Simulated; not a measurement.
The cell whose phonons are given is a generated cell of P: the first start was made by placing the elements on the sites of a structure type, and the end was not matched to a known phase here, so it may be hypothetical. Known forms of P include space group No. 64.

Phonons of a relaxed structure of P by density-functional perturbation theory (low response-accuracy setting, no LO–TO term) at Γ and zone-boundary points with q components 0 or ½ of the primitive reciprocal vectors. These are PBEsol (plane waves to 420 eV, PAW, scalar-relativistic) values and carry that method's errors. Γ-centred k-mesh 10×10×10, Fermi–Dirac smearing 0.05 eV. The values are rounded to 5 cm⁻¹; in metals and narrow-gap cells they move by 10 % and more with mesh and smearing.

```yaml
crystal:
  lattice:
    - [-2.44482, 2.51376, 3.94003]
    - [2.44482, -2.51376, 3.94003]
    - [2.44482, 2.51376, -3.94003]
  atoms:
    - { symbol: P, position: [0.79174, 0.00000, 0.79174] }
    - { symbol: P, position: [0.20826, 0.00000, 0.20826] }
    - { symbol: P, position: [0.64645, 0.64645, 0.00000] }
    - { symbol: P, position: [0.27704, 0.77704, 0.50000] }
    - { symbol: P, position: [0.72296, 0.22296, 0.50000] }
    - { symbol: P, position: [0.35355, 0.35355, 0.00000] }
```

Space group Immm (No. 71).

```json
[
 {"q": "Γ", "wavenumbers (cm⁻¹; i marks imaginary)": "215i, 160i, 140i, 135i, 0 (×3), 70, 100, 110, 140, 155, 195, 255, 295, 315, 340, 470"},
 {"q": "S (½, 0, 0)", "wavenumbers (cm⁻¹; i marks imaginary)": "205i, 100i, 80i, 60i, 25, 35, 50, 55, 80, 140, 145 (×2), 185, 245, 290, 310, 365, 440"},
 {"q": "R (0, ½, 0)", "wavenumbers (cm⁻¹; i marks imaginary)": "175i, 120i, 95i, 85i, 75i, 60, 65, 85, 145, 165, 170, 180, 220, 260, 265, 305, 330, 465"},
 {"q": "T (½, ½, 0)", "wavenumbers (cm⁻¹; i marks imaginary)": "160i, 90i, 85i, 60i, 50i, 35, 85, 135, 160, 180, 190, 210, 225, 260, 270, 315, 360, 450"}
]
```

Task: What do these wavenumbers say about the structure?

Result: It is dynamically unstable: imaginary modes at Γ (215i cm⁻¹), S (½, 0, 0) (205i cm⁻¹), R (0, ½, 0) (175i cm⁻¹), T (½, ½, 0) (160i cm⁻¹).

Task: The atoms are displaced along the most unstable mode at Γ (largest move 0.15 Å) and cell and atoms are relaxed. What results?

Result: The pattern moves P by 1.00 (largest amplitude of each element, relative to the largest of all) and lowers the symmetry to Imm2 (No. 44) in a cell of 6 atoms. On relaxation it does not go back: it reaches Imm2 (No. 44), 0.05 eV/atom below the parent; volume +9.5 %.

P has the orthorhombic space group Imm2 (No. 44), Pearson symbol oI12. Lattice parameters: a = 4.820 Å, b = 8.049 Å, c = 5.468 Å, α = β = γ = 90.00°. P1 on 4c is coordinated by 1 P at 2.141 Å and 2 P at 2.301 Å. P2 on 4d has 2 P at 2.174–2.262 Å (bent). P3 on 4d has 3 P at 2.262–2.301 Å (trigonal pyramidal). (Neighbours: up to the widest gap in distance over summed covalent radii, below 1.35, at either atom.)
(The calculation used a cell of 6 atoms; values per cell refer to that cell.)

The calculations were run without spin polarisation, so magnetic states were not tested.
